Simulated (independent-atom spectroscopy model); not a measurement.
## Angle-resolved photoemission from 1.6 nm Pt on InP

Model calculation of the angle-resolved photoelectron peak ratio of a uniform film on a substrate, with effective attenuation lengths from TPP-2M inelastic mean free paths (nominal band gaps) corrected for elastic scattering by the single-scattering albedo, Dirac-Hartree-Slater cross sections, magic-angle geometry in the dipole approximation. Angles are from the surface normal. Film Pt (21.21 g/cm³) on InP (4.81 g/cm³), photon energy 1253.6 eV, peaks Pt 4d5/2 (film) and In 3d5/2 (substrate).

Attenuation lengths: 0.849 nm for the film peak in the film, 0.766 nm for the substrate peak in the film and 1.61 nm in the substrate.

The ratio is R = R∞·[1 − exp(−d/(L_f cos θ))]/exp(−d/(L_s cos θ)), with L_f and L_s the first two lengths and R∞ = 1.243 the ratio of the bulk signals, which holds the third.

```
emission angle (°)  film/substrate ratio
                 0                  8.50
                10                  8.83
                20                  9.92
                30                  12.3
                40                  17.4
                45                  22.2
                50                  30.3
                55                  45.6
```
